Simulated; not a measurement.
Question: Na$_{2}$Se (anti-fluorite, space group No. 225) is relaxed with DFT-PBE with PAW potentials. What lattice parameters of the conventional cell result?

Answer: a = 6.848 Å.

Question: Is it a metal or does it have a gap at this level?

Answer: A gap of 2.01 eV, direct.

Space group Fm-3m (anti-fluorite). The workflow started from a Materials Project entry (that database holds measured and hypothetical structures alike); the Crystallography Open Database files this formula in space group No. 225, but the cells were not matched. Whether it is the stable phase at ambient conditions was not checked. Symmetry was held in the PBE relaxation; whether a distortion lowers the energy is not shown. Scalar-relativistic: spin–orbit coupling is off unless named, which matters more the heavier the elements.

Potentials: the later of the program's two PAW sets.
